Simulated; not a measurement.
The relaxed structure here is a generated cell of TiSi2: the first start was made by a random draw of sites in a space group, and the end was not matched to a known phase here, so it may be hypothetical. Known forms of TiSi2 include space group No. 63, 70.

The end point of a relaxation of TiSi₂. These are PBE (plane waves to 420 eV, PAW, scalar-relativistic) values and carry that method's errors.

```
CELL_PARAMETERS angstrom
      2.67568     0.00000     0.00000
     -1.33784     2.31720     0.00000
      0.00000     0.00000     7.96555
ATOMIC_POSITIONS crystal
  Si 0.00000 0.00000 0.83324
  Si 0.00000 0.00000 0.16676
  Ti 0.00000 0.00000 0.50000
```

**Question.** Determine the symmetry and give the standard cell with its independent sites.

**Answer.** Space group P6/mmm (No. 191); a = 2.676 Å, b = 2.676 Å, c = 7.966 Å, α = 90.00°, β = 90.00°, γ = 120.00°

```
atom  site  symmetry       x       y       z
----  ----  --------  ------  ------  ------
Si      2e       6mm  0.0000  0.0000  0.1668
Ti      1b     6/mmm  0.0000  0.0000  0.5000
```

**Question.** Give the shortest distances between elements (the closest pairs, up to four, under 3.6 Å).

**Answer.** Si–Ti 2.65 Å; Si–Si 2.66 Å; Ti–Ti 2.68 Å.

| Quantity | Value |
|---|---|
| Volume per atom | 16.46 Å³ |
| Density | 3.50 g/cm³ |
| Band gap | no gap (metallic) |
| Density of states at the Fermi level | about 0.97 states/eV/atom (0.05 eV Fermi–Dirac broadening, 20×20×6 k-mesh) |

No spin polarisation in the result. A magnetic state may lie lower.

The run could not lose the symmetry of its start, so the end can be a saddle point.
